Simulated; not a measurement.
Input:

Input:
```yaml
crystal:
  lattice:
    - [2.9569707054, 0.0, 0.0]
    - [-1.4784853527, 2.5866785345, 0.0]
    - [0.0, 0.0, 40.0]
  periodic: [true, true, false]
  atoms:
    - { symbol: O, position: [0.0, 0.0, 0.4153935235] }
    - { symbol: Ti, position: [0.3333333333, 0.6666666667, 0.4384112015] }
    - { symbol: N, position: [0.6666666667, 0.3333333333, 0.4691391902] }
    - { symbol: Ti, position: [0.0, 0.0, 0.5] }
    - { symbol: N, position: [0.3333333333, 0.6666666667, 0.5308608098] }
    - { symbol: Ti, position: [0.6666666667, 0.3333333333, 0.5615887985] }
    - { symbol: O, position: [0.0, 0.0, 0.5846064765] }
kpoints:
  mp_grid: { grid: [24, 24, 1] }
hamiltonian:
  xc: r2scan
  dispersion: d4
  pseudopotentials: { kind: paw }
scf:
  occupations: { method: gaussian, width: 0.05 }
relax:
  f_tol: 0.005
  max_steps: 150
output:
  eigenvalues: true
  stress: true
  write_potential: true
  volumetric_format: []
```

Output (shortened):

```
WARN output.stress: scf.convergence.dr2_threshold = 2.5e-8 eV (the default of a walk held to its f_tol) is looser than the 7e-10 eV advised for a printed …
Relaxation: its limit of steps is 150 (relax.max_steps)
Pseudopotentials: kind: paw
Pseudopotential: O, paw, valence charge 6
Pseudopotential: Ti, paw, valence charge 12
Pseudopotential: N, paw, valence charge 5
Functional definition: r2SCAN
Crystal: 7 atoms, lattice volume = 305.949 Å³
Basis set: ecut = 500 eV, 7917 PW (Γ), exchange–correlation on 96×96×1200 points (64 copies of the dense FFT grid, shifted against one another)
Bands: 36, of which v1, the nominal top of the filled ones, is band 29 counted from 1 (28 counted from 0)
Symmetry: 4 space group operations
Space group: C2/m (ITA 12), of the structure as read, at distance tolerance 6.7e-5 Å
k-points: 157 of 576
PAW frozen core: O, regenerated for the run's functional
PAW frozen core: Ti, regenerated for the run's functional
PAW frozen core: N, regenerated for the run's functional
Initial wavefunctions: pseudopotential atomic-orbital guess
Eigensolver: davidson
Functional: x = r2scan, c = r2scan; τ floored in thin density (d = 2e-4 eV/Å³)
all-band conjugate gradients solve this SCF's bands
SCF 1 converged in 8 iterations: F = -9432.415968 eV  dr2 = 8.57e-8
  Residual-converged pass: ⟨swp⟩=1.0  Hψ=6282  notcnv=0  max |occ|·‖R‖ = 7.1e-9 eV (tolerance 1.0e-8 eV)  dr2=8.57e-8  dr2_τ=6.42e-9  dr2_onsite=9.04e-9  max |Δocc| = 2.8e-10
relax step   1: F+E_penalty+E_count = -9432.41596832 eV  Δ(F+E_penalty+E_count) = +0.000e0 eV  max|allowed force component| = 1.345e-1 eV/Å  Δτ_max = 0.0000 Å  (8 SCF iters, dr2 threshold 6.25e-7 eV, accepted)
density extrapolation: transplant  |δρ|_rms = 3.461e-2 e/Å³  SAD shift = 1.185e-2 e/Å³
Crystal: 7 atoms, lattice volume = 305.949 Å³
Initial density: handed on by an earlier stage of this run
Initial wavefunctions: those handed on with the density
SCF 2 converged in 5 iterations: F = -9432.417399 eV  dr2 = 2.56e-7
  Residual-converged pass: ⟨swp⟩=1.0  Hψ=6281  notcnv=0  max |occ|·‖R‖ = 7.1e-9 eV (tolerance 1.0e-8 eV)  dr2=2.56e-7  dr2_τ=5.38e-9  dr2_onsite=1.79e-8  max |Δocc| = 2.8e-10
relax step   2: F+E_penalty+E_count = -9432.41739867 eV  Δ(F+E_penalty+E_count) = -1.430e-3 eV  max|allowed force component| = 5.035e-2 eV/Å  Δτ_max = 0.0135 Å  (5 SCF iters, dr2 threshold 1.13e-6 eV, accepted)
density extrapolation: transplant  |δρ|_rms = 3.456e-2 e/Å³  SAD shift = 1.789e-3 e/Å³
Crystal: 7 atoms, lattice volume = 305.949 Å³
SCF 3 converged in 4 iterations: F = -9432.417584 eV  dr2 = 1.19e-7
relax step   3: F+E_penalty+E_count = -9432.41758405 eV  Δ(F+E_penalty+E_count) = -1.854e-4 eV  max|allowed force component| = 3.833e-2 eV/Å  Δτ_max = 0.0015 Å  (4 SCF iters, dr2 threshold 1.58e-7 eV, accepted)
density extrapolation: transplant  |δρ|_rms = 3.455e-2 e/Å³  SAD shift = 2.011e-3 e/Å³
Crystal: 7 atoms, lattice volume = 305.949 Å³
SCF 4 converged in 4 iterations: F = -9432.417728 eV  dr2 = 1.53e-7
relax step   4: F+E_penalty+E_count = -9432.41772819 eV  Δ(F+E_penalty+E_count) = -1.441e-4 eV  max|allowed force component| = 2.450e-2 eV/Å  Δτ_max = 0.0019 Å  (4 SCF iters, dr2 threshold 2.06e-7 eV, accepted)
density extrapolation: transplant  |δρ|_rms = 3.455e-2 e/Å³  SAD shift = 6.833e-3 e/Å³
Crystal: 7 atoms, lattice volume = 305.949 Å³
SCF 5 converged in 4 iterations: F = -9432.417865 eV  dr2 = 2.44e-7
  Residual-converged pass: ⟨swp⟩=1.0  Hψ=6286  notcnv=0  max |occ|·‖R‖ = 7.1e-9 eV (tolerance 1.0e-8 eV)  dr2=2.44e-7  dr2_τ=1.86e-8  dr2_onsite=9.28e-9  max |Δocc| = 1.2e-10
relax step   5: F+E_penalty+E_count = -9432.41786474 eV  Δ(F+E_penalty+E_count) = -1.365e-4 eV  max|allowed force component| = 7.077e-4 eV/Å  Δτ_max = 0.0065 Å  (4 SCF iters, dr2 threshold 2.45e-7 eV, accepted)
Crystal: 7 atoms, lattice volume = 305.949 Å³
SCF 6 converged in 3 iterations: F = -9432.417865 eV  dr2 = 2.25e-9
relax step   6: F+E_penalty+E_count = -9432.41786489 eV  Δ(F+E_penalty+E_count) = -1.483e-7 eV  max|allowed force component| = 8.083e-4 eV/Å  Δτ_max = 0.0000 Å  (3 SCF iters, accepted)
Crystal: 7 atoms, lattice volume = 305.949 Å³
SCF 7 converged in 2 iterations: F = -9432.417865 eV  dr2 = 2.53e-9
WARN: The output density's exchange-correlation potential varies sharply where the density is thin …
SCF converged after 2 iterations
Stability not checked: this state was not tested for a lower state beside it, because too few of the mixer's solves of this state at the end of the SCF gave a …
Free energy (F): -9432.417865 eV
Harris-Foulkes:  -9432.417865 eV  (|F-HF|=1.10e-9)
Internal energy: -9432.415188 eV  (E = F + TS)
E sigma→0 (E₀):  -9432.416527 eV
Entropy (-TS):   -0.002677 eV (-0.382 meV/atom)
Fermi energy:    -5.486857 eV
--- Per-component energies (eV) ---
  E_band       = -1613.727814
  E_kinetic    = 1443.987936
  E_local      = -294795.425673  (includes V_loc(G=0)·N_el)
  E_nonlocal   = 197.481530
  E_hartree    = 146462.752725
  E_xc         = -552.190880
  E_vxc        = -789.323306  (∫ρ·V_xc dr)
  E_paw        = -3744.120686  (= ΣΔE_a)
  E_vpaw       = -647.134521  (= ΣTr[D̂ρ^β])
  E_aug_tail   = 0.002462  (compensation charges beyond the density's cutoff)
  E_vtau       = 51.186943  (kinetic-family band-sum trace: ∫τ·v_τ [+ j·A + Jᵃ·Aᵃ] dr)
  E_ewald      = 141556.553116
  E_disp       = -0.572337  (pairwise vdW)
  E_core_change = -0.883382  (= ΣΔE_core)
  E_smearing   = -0.002677  (= −TS)
  E_closure    = 0.000000  (closes the sum)
  Σ components = -9432.417865   (vs F -9432.417865, Δ=0.00e0)
--- Forces (eV/Å), atoms counted from 1 ---
  atom   1  O      0.00000000    -0.00025566     0.00037067
  atom   2  Ti     0.00000000    -0.00009693    -0.00071597
  atom   3  N      0.00000000    -0.00080788     0.00011366
  atom   4  Ti     0.00000000     0.00000000     0.00000000
  atom   5  N      0.00000000     0.00080788    -0.00011366
  atom   6  Ti     0.00000000     0.00009693     0.00071597
  atom   7  O      0.00000000     0.00025566    -0.00037067
  max |Σ_I F_I| component: 1.08e-19 eV/Å
--- 2D stress c σ (N/m, compression-positive) ---
        4.243968       0.000000       0.000000
        0.000000       1.257195       0.000000
        0.000000       0.000000       0.000000
  P = ½ c Tr σ = 2.7506 N/m
  The stress holds the Pulay correction. Without it, at fixed plane waves: P = 2.6526 N/m
  The stress includes an estimate of the error left by incomplete SCF convergence (largest component 0.0002 N/m …
--- Band table (eV; the first three rows and the last of 157) ---
  k-point 0: bands = ["-66.4496", "-66.4482", "-65.7005", "-41.7878", "-41.7230", "-41.4043", "-41.4039", "-41.3975", "-41.3972", "-40.9450", "-40.7093", "-40.6966", "-26.4267", "-26.3953", "-23.1806", "-21.9838", "-13.4623", "-12.0987", "-11.9358", …
  k-point 1: bands = ["-66.4483", "-66.4469", "-65.6993", "-41.7845", "-41.7211", "-41.4155", "-41.4147", "-41.3996", "-41.3992", "-40.9430", "-40.7182", "-40.6984", "-26.4127", "-26.3827", "-23.1650", "-21.9899", "-13.4410", "-12.1141", "-11.9107", …
  k-point 2: bands = ["-66.4446", "-66.4433", "-65.6959", "-41.7750", "-41.7157", "-41.4487", "-41.4452", "-41.4055", "-41.4049", "-40.9376", "-40.7441", "-40.7037", "-26.3725", "-26.3465", "-23.1182", "-22.0069", "-13.3793", "-12.1393", "-11.8656", …
  k-point 156: bands = ["-66.3712", "-66.3711", "-65.6283", "-41.9109", "-41.8990", "-41.6542", "-41.6414", "-41.5883", "-41.5857", "-41.1084", "-40.9179", "-40.8598", "-25.8305", "-25.8304", "-22.0202", "-21.9437", "-12.9138", "-12.5293", "-12.1662", …
  band table: 36 of 36 bands, residual norms ≤ 1.0e-3 eV
--- Relaxed structure (6 steps of the walk, 6 accepted, 0 SCFs on fresh bases) ---
  F+E_penalty+E_count = -9432.41786489 eV   max|allowed force component| = 8.083e-4 eV/Å
  cell:  # Å, volume = 305.9493 Å³
    - [2.9569707054, 0.0, 0.0]
    - [-1.4784853527, 2.5866785345, 0.0]
    - [0.0, 0.0, 40.0]
  atoms:
    - { symbol: O, position: [0.0004789450080910218, 0.0009578900161820446, 0.41507483732977885] }
    - { symbol: Ti, position: [0.3319148757268366, 0.6638297514536732, 0.4382700627732802] }
    - { symbol: N, position: [0.6667543530313341, 0.33350870606266825, 0.46903368107813387] }
    - { symbol: Ti, position: [0.0, 0.0, 0.5] }
    - { symbol: N, position: [0.33324564696866577, 0.6664912939373315, 0.5309663189218663] }
    - { symbol: Ti, position: [0.6680851242731634, 0.33617024854632677, 0.5617299372267198] }
    - { symbol: O, position: [-0.0004789450080910218, -0.0009578900161820446, 0.5849251626702211] }
```

Cost: very roughly 26 core-minutes on shared cores.

This run is a variant of the relaxed cell: strain -1 % along x, +0 % along y, atoms relaxed.

The layer was typed in or built on a layer type; whether it exists free-standing was not checked. The strained cell was held fixed while the atoms relaxed within its C2/m symmetry. The run was without spin polarisation, and magnetic states, which the Ti d electrons might favour, were not tried.

Potentials: the later of the program's two PAW sets.

The program is a plane-wave DFT code.
